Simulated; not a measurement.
# Computed properties of ScAu

ScAu:
```yaml
crystal:
  lattice:
    - [3.35687, 0.00000, 0.00000]
    - [0.00000, 3.35687, 0.00000]
    - [0.00000, 0.00000, 3.35687]
  atoms:
    - { symbol: Sc, position: [0.50000, 0.50000, 0.50000] }
    - { symbol: Au, position: [0.00000, 0.00000, 0.00000] }
```

Space group Pm-3m (No. 221), CsCl type; conventional cell a = b = c = 3.3569 Å, α = β = γ = 90.00°.

Method: plane-wave PAW PBEsol. The cell and atoms are relaxed at this level. Other levels are named where they apply.

### Cell and energy

```json
{
 "volume_per_atom": "18.91 Å³",
 "density": "10.62 g/cm³",
 "Formation energy from the elements (no fitted shifts)": "-0.83 eV/atom"
}
```

### Electronic structure

```json
{
 "electronic_character": "metallic (no gap)",
 "Density of states at the Fermi level": "0.74 states/eV per atom (mean over ±0.08 eV)",
 "Gap with spin–orbit coupling": "none (metallic)"
}
```

### Mechanics

```json
{
 "Bulk modulus (Birch–Murnaghan fit)": "117 GPa",
 "Pressure derivative B′": "4.5",
 "Elastic constants (relaxed ions, GPa)": "C11 = 150, C12 = 99.7, C44 = 54.5",
 "mechanical_stability": "stable (all eigenvalues of C positive)",
 "hill_bulk_and_shear_moduli": "116 and 40.0 GPa",
 "Young's modulus": "108 GPa",
 "Poisson's ratio": "0.35",
 "debye_temperature_from_the_elastic_constants": "244 K"
}
```

### Phonons

```json
{
  "highest_zone_centre_frequency": "151 cm^-1",
  "zone_centre_stability": "no imaginary mode at Γ"
}
```

The first step of the workflow began from a Materials Project structure, measured or hypothetical; the Crystallography Open Database files this formula in space group No. 221, but the cells were not matched. Whether it is the stable phase at ambient conditions was not checked. The PBEsol relaxation kept the symmetry of its start. No spin polarisation was allowed. As this level gives no gap, shear constants depend on the k-mesh and smearing (Fermi–Dirac, 0.1 eV here). As this level gives no gap, phonon frequencies hold no LO–TO term and depend on the k-mesh and smearing (Fermi–Dirac, 0.1 eV here). The references are the lowest solids computed at this level, not always the standard phases. Spin–orbit coupling is left out wherever it is not named.

Potentials: the later of the program's two PAW sets.
